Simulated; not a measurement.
NiO (nearly rock salt, R-3m) is relaxed with the unnamed program at the PBE level (PAW). What lattice parameters of the conventional cell result?

a = 2.971 Å, c = 7.229 Å.

These are the values of the symmetrised cell.

Is it a metal or does it have a gap at this level?

A gap of 0.94 eV, indirect.

The cell lies within 0.08 Å of space group Fm-3m (rock salt), and the small rhombohedral distortion comes from the antiferromagnetic order. The PBE relaxation kept the symmetry of its start, as lowered by the spin order. The final state is antiferromagnetic, chosen from 3 collinear starts compared on coarse meshes (ties went to the first, and starts can fall back to one state), not a proven ground state. Textbook magnetic order: antiferromagnetic. No Hubbard U is applied.

Potentials: the later of the program's two PAW sets.
